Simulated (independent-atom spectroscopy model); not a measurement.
## La₃NdGa₄O₁₂: ion backscattering

Material: La₃NdGa₄O₁₂, density 7.061 g/cm³ (from a DFT-relaxed cell). Simulated ion backscattering from a thin film (Rutherford cross sections with L'Ecuyer screening, mean atomic weights, no energy loss or resonances); ideal resolution, and atoms about as light as the ion give no peak.

Conditions: 1 MeV ⁴He ions, scattering angle 120°.

| energy (keV) | assignment | relative intensity | kinematic factor | cross section (b/sr) |
| --- | --- | --- | --- | --- |
| 464 | O | 7.5 | 0.4635 | 0.547 |
| 842 | Ga | 39.8 | 0.8416 | 8.73 |
| 917 | La | 100.0 | 0.9172 | 29.3 |
| 920 | Nd | 36.9 | 0.9201 | 32.4 |
